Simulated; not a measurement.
Input:

Input:
```yaml
crystal:
  lattice:
    - [0.0, 2.9874979238, 2.9874979238]
    - [2.9874979238, 0.0, 2.9874979238]
    - [2.9874979238, 2.9874979238, 0.0]
  atoms:
    - { symbol: Be, position: [0.25, 0.25, 0.25] }
    - { symbol: Be, position: [0.1257653179, 0.624744894, 0.624744894] }
    - { symbol: Be, position: [0.624744894, 0.624744894, 0.624744894] }
    - { symbol: Be, position: [0.624744894, 0.1257653179, 0.624744894] }
    - { symbol: Be, position: [0.624744894, 0.624744894, 0.1257653179] }
    - { symbol: Pd, position: [0.0, 0.0, 0.0] }
kpoints:
  mp_grid: { grid: [12, 12, 12] }
hamiltonian:
  xc: r2scan
  pseudopotentials: { kind: paw }
scf:
  occupations: { method: gaussian, width: 0.1 }
relax:
  f_tol: 0.01
  max_steps: 60
  cell: { stress_tol: 0.03 }
output: { eigenvalues: true }
```

Output (shortened):

```
Pseudopotential: Be, paw, valence charge 2
Pseudopotential: Pd, paw, valence charge 18
Functional definition: r2SCAN
Crystal: 6 atoms, lattice volume = 53.328 Å³
Basis set: ecut = 500 eV, 1363 PW (Γ), exchange–correlation on 128×128×128 points (64 copies of the dense FFT grid, shifted against one another)
Bands: 20, of which v1, the nominal top of the filled ones, is band 14 counted from 1 (13 counted from 0)
Symmetry: 24 space group operations
Space group: F-43m (ITA 216), of the structure as read, at distance tolerance 3.8e-5 Å
k-points: 72 of 1728 (time reversal used)
SCF iter   1: F=—  HF=-7454.281048 eV  |F-HF|=—  |Δ(HF+E_count)|=         —  Δρ=7.90e-3  dr2=2.17e-2  dr2_τ=1.47e-1  ethr=1.77e-3  ⟨swp⟩=5.6  Hψ=7131  notcnv=0  defer=19
preconditioner: auto → Kerker (q_TF=auto, 2.451 Å⁻¹)
SCF iter   2: F=—  HF=-7454.342164 eV  |F-HF|=—  |Δ(HF+E_count)|=   6.11e-2  Δρ=4.99e-3  dr2=1.31e-2  dr2_τ=1.29e-4  ethr=7.74e-5  ⟨swp⟩=2.0  Hψ=3079  notcnv=0  defer=89
SCF iter   3: F=—  HF=-7454.338623 eV  |F-HF|=—  |Δ(HF+E_count)|=   3.54e-3  Δρ=9.04e-4  dr2=5.38e-4  dr2_τ=2.86e-4  ethr=4.69e-5  ⟨swp⟩=2.0  Hψ=2064  notcnv=0  defer=89
SCF iter   4: F=—  HF=-7454.338612 eV  |F-HF|=—  |Δ(HF+E_count)|=   1.17e-5  Δρ=4.37e-4  dr2=5.97e-5  dr2_τ=1.22e-5  ethr=1.92e-6  ⟨swp⟩=2.8  Hψ=2374  notcnv=0  defer=89
SCF iter   5: F=—  HF=-7454.338611 eV  |F-HF|=—  |Δ(HF+E_count)|=   2.52e-7  Δρ=1.66e-4  dr2=1.32e-5  dr2_τ=9.82e-7  ethr=2.13e-7  ⟨swp⟩=2.0  Hψ=2248  notcnv=0  defer=89
SCF iter   6: F=—  HF=-7454.338610 eV  |F-HF|=—  |Δ(HF+E_count)|=   1.05e-6  Δρ=5.10e-5  dr2=1.18e-6  dr2_τ=5.48e-8  ethr=4.71e-8  ⟨swp⟩=2.0  Hψ=1827  notcnv=0  defer=89
SCF iter   7: F=-7454.338610 eV  HF=-7454.338610 eV  |F-HF|=1.28e-9  |Δ(HF+E_count)|=   1.87e-8  Δρ=8.36e-6  dr2=2.71e-8  dr2_τ=2.01e-9  ethr=3.57e-10  ⟨swp⟩=7.1  Hψ=6262  notcnv=0
SCF 1 converged in 7 iterations: F = -7454.338610 eV  dr2 = 2.71e-8
relax step   1: F+E_penalty+E_count = -7454.33861043 eV  Δ(F+E_penalty+E_count) = +0.000e0 eV  max|allowed force component| = 1.345e-2 eV/Å  Δτ_max = 0.0000 Å  P = -0.021 GPa  Ω = 53.328 Å³  (7 SCF iters, dr2 threshold 1.00e-7 eV, accepted)
Crystal: 6 atoms, lattice volume = 53.323 Å³
iter 1 solved again at ethr=7.42e-8 eV; its pass at ethr=3.10e-3 eV (dr2=2.08e-5 eV) is discarded
SCF iter   1: F=—  HF=-7454.338658 eV  |F-HF|=—  |Δ(HF+E_count)|=         —  Δρ=1.32e-4  dr2=2.03e-5  dr2_τ=7.58e-7  ethr=7.42e-8  ⟨swp⟩=1.1  Hψ=6716  notcnv=0
preconditioner: auto → Kerker (q_TF=auto, 2.451 Å⁻¹)
SCF iter   2: F=—  HF=-7454.338652 eV  |F-HF|=—  |Δ(HF+E_count)|=   6.09e-6  Δρ=8.34e-5  dr2=8.33e-6  dr2_τ=3.10e-8  ethr=7.26e-8  ⟨swp⟩=1.0  Hψ=1440  notcnv=0
SCF iter   3: F=—  HF=-7454.338649 eV  |F-HF|=—  |Δ(HF+E_count)|=   3.00e-6  Δρ=4.74e-5  dr2=1.35e-6  dr2_τ=1.65e-7  ethr=2.97e-8  ⟨swp⟩=2.4  Hψ=2004  notcnv=0
SCF iter   4: F=-7454.338649 eV  HF=-7454.338649 eV  |F-HF|=5.45e-9  |Δ(HF+E_count)|=   2.47e-7  Δρ=4.56e-6  dr2=6.77e-9  dr2_τ=8.22e-10  ethr=4.04e-11  ⟨swp⟩=3.3  Hψ=6193  notcnv=0
SCF 2 converged in 4 iterations: F = -7454.338649 eV  dr2 = 6.77e-9
relax step   2: F+E_penalty+E_count = -7454.33864890 eV  Δ(F+E_penalty+E_count) = -3.848e-5 eV  max|allowed force component| = 5.308e-3 eV/Å  Δτ_max = 0.0006 Å  P = -0.003 GPa  Ω = 53.323 Å³  energy of the carried Pulay correction = +2.126e-6 eV  (4 SCF …
Crystal: 6 atoms, lattice volume = 53.323 Å³
iter 1 solved again at ethr=2.40e-8 eV; its pass at ethr=3.10e-3 eV (dr2=6.72e-6 eV) is discarded
SCF iter   1: F=—  HF=-7454.338649 eV  |F-HF|=—  |Δ(HF+E_count)|=         —  Δρ=4.56e-6  dr2=6.80e-9  dr2_τ=8.24e-10  ethr=2.40e-8  ⟨swp⟩=3.1  Hψ=10924  notcnv=0
preconditioner: auto → Kerker (q_TF=auto, 2.451 Å⁻¹)
SCF iter   2: F=—  HF=-7454.338649 eV  |F-HF|=—  |Δ(HF+E_count)|=   2.48e-7  Δρ=2.68e-6  dr2=2.85e-9  dr2_τ=2.07e-10  ethr=2.43e-11  ⟨swp⟩=2.0  Hψ=2417  notcnv=0
SCF iter   3: F=—  HF=-7454.338649 eV  |F-HF|=—  |Δ(HF+E_count)|=   1.52e-9  Δρ=1.33e-6  dr2=9.13e-10  dr2_τ=1.41e-10  ethr=1.02e-11  ⟨swp⟩=2.3  Hψ=2138  notcnv=0
SCF iter   4: F=-7454.338649 eV  HF=-7454.338649 eV  |F-HF|=1.46e-11  |Δ(HF+E_count)|=  1.75e-10  Δρ=1.94e-7  dr2=1.57e-11  dr2_τ=1.58e-12  ethr=1.00e-12  ⟨swp⟩=4.1  Hψ=7151  notcnv=0
SCF 3 converged in 4 iterations: F = -7454.338649 eV  dr2 = 1.57e-11
relax step   3: F+E_penalty+E_count = -7454.33864890 eV  Δ(F+E_penalty+E_count) = -7.949e-10 eV  max|allowed force component| = 5.286e-3 eV/Å  Δτ_max = 0.0000 Å  P = -0.003 GPa  Ω = 53.323 Å³  stress off target by 3.35e-3 GPa  SCF on the basis re-selected at …
basis re-selected at this cell: Δ(F+E_penalty+E_count) = -7.949e-10 eV, ΔP =  0.000 GPa vs the last step
the relaxation is at rest under the 24 symmetry operations that the run kept from its start: a minimum is not shown …
SCF converged after 4 iterations
Stability not checked: this state was not tested for a lower state beside it, because too few of the mixer's solves of this state at the end of the SCF gave a …
Free energy (F): -7454.338649 eV
Harris-Foulkes:  -7454.338649 eV  (|F-HF|=1.46e-11)
Internal energy: -7454.335052 eV  (E = F + TS)
E sigma→0 (E₀):  -7454.336850 eV
Entropy (-TS):   -0.003597 eV (-0.599 meV/atom)
Fermi energy:    11.555659 eV
--- Per-component energies (eV) ---
  E_band       = -266.923398
  E_kinetic    = 617.097779
  E_local      = -2855.833556  (includes V_loc(G=0)·N_el)
  E_nonlocal   = 234.895760
  E_hartree    = 1206.605061
  E_xc         = -256.724336
  E_vxc        = -347.969341  (∫ρ·V_xc dr)
  E_paw        = -4074.340654  (= ΣΔE_a)
  E_vpaw       = -350.887530  (= ΣTr[D̂ρ^β])
  E_aug_tail   = 0.000119  (compensation charges beyond the density's cutoff)
  E_vtau       = 22.563330  (kinetic-family band-sum trace: ∫τ·v_τ [+ j·A + Jᵃ·Aᵃ] dr)
  E_ewald      = -2325.523004
  E_core_change = -0.512222  (= ΣΔE_core)
  E_smearing   = -0.003597  (= −TS)
  E_closure    = 0.000000  (closes the sum)
  Σ components = -7454.338649   (vs F -7454.338649, Δ=0.00e0)
  [band-id]    e_kinetic+e_local+e_nonlocal+2·e_hartree+e_vxc+e_vpaw+e_augmentation_tail+e_vtau = -266.923317   (vs E_band -266.923398, Δ=8.14e-5)
--- Forces (eV/Å), atoms counted from 1 ---
  atom   1  Be     0.00000000     0.00000000     0.00000000
  atom   2  Be     0.00528571    -0.00528571    -0.00528571
  atom   3  Be     0.00528571     0.00528571     0.00528571
  atom   4  Be    -0.00528571     0.00528571    -0.00528571
  atom   5  Be    -0.00528571    -0.00528571     0.00528571
  atom   6  Pd     0.00000000     0.00000000     0.00000000
  max |Σ_I F_I| component: 2.14e-17 eV/Å
--- Stress (GPa, compression-positive) ---
       -0.003350       0.000000       0.000000
        0.000000      -0.003350       0.000000
        0.000000       0.000000      -0.003350
  P = ⅓ Tr σ = -0.0034 GPa (-0.034 kbar)
--- Band table (eV; the first three rows and the last of 72) ---
  k-point 0: bands = ["-76.6826", "-41.5344", "-41.5344", "-41.5344", "0.3670", "5.8662", "5.8662", "5.8662", "6.6018", "6.6018", "7.7761", "11.4384", "11.4384", "11.4384", "14.9363", "14.9604", "14.9604", "14.9604", "16.6539", "16.6539"]
  k-point 1: bands = ["-76.6826", "-41.5346", "-41.5344", "-41.5344", "0.4455", "5.7702", "5.8894", "5.8894", "6.6047", "6.6047", "7.7874", "10.9624", "11.4011", "11.4011", "14.7581", "14.7581", "14.9364", "15.5047", "16.6016", "16.6016"]
  k-point 2: bands = ["-76.6826", "-41.5349", "-41.5345", "-41.5345", "0.6791", "5.4949", "5.9412", "5.9412", "6.6336", "6.6336", "7.7866", "10.0643", "11.2587", "11.2587", "14.3423", "14.3423", "14.9499", "16.5774", "16.7082", "16.7082"]
  k-point 71: bands = ["-76.6826", "-41.5361", "-41.5359", "-41.5354", "3.8614", "4.1740", "4.7329", "5.0544", "7.2086", "7.3865", "7.4617", "7.5340", "8.3616", "11.3816", "11.7489", "15.4578", "15.5679", "18.6323", "20.2284", "20.2611"]
--- Relaxed structure (2 steps of the walk, 2 accepted, 1 SCFs on fresh bases) ---
  F+E_penalty+E_count = -7454.33864890 eV   max|allowed force component| = 5.286e-3 eV/Å   (the final SCF, on the basis selected at the relaxed cell)
  cell:  # Å, volume = 53.3227 Å³
    - [0.0, 2.9874051059324045, 2.9874051059324045]
    - [2.9874051059324045, 0.0, 2.9874051059324045]
    - [2.9874051059324045, 2.9874051059324045, 0.0]
  atoms:
    - { symbol: Be, position: [0.24999999999999997, 0.24999999999999997, 0.24999999999999997] }
    - { symbol: Be, position: [0.1256044394160546, 0.6247985201946484, 0.6247985201946484] }
    - { symbol: Be, position: [0.6247985201946484, 0.6247985201946484, 0.6247985201946484] }
    - { symbol: Be, position: [0.6247985201946484, 0.1256044394160546, 0.6247985201946484] }
    - { symbol: Be, position: [0.6247985201946484, 0.6247985201946484, 0.1256044394160546] }
    - { symbol: Pd, position: [0.0, 0.0, 0.0] }
```

Cost: about 50 core-seconds (a rough figure) on shared cores.

The workflow started from a Materials Project entry (that database holds measured and hypothetical structures alike); the Crystallography Open Database copy checked does not list it. The structure is of the AuBe₅ type, an ordered variant of the cubic Laves structure: with Be and Pd taken as one species the cell has the higher symmetry Fd-3m. Whether it is the stable phase at ambient conditions was not checked. The r²SCAN relaxation kept the symmetry of its start; its stability against distortions is not shown here. The run is not spin-polarised. Spin–orbit coupling is left out wherever it is not named.

Potentials: the later of the program's two PAW sets.

The program is a plane-wave DFT code.
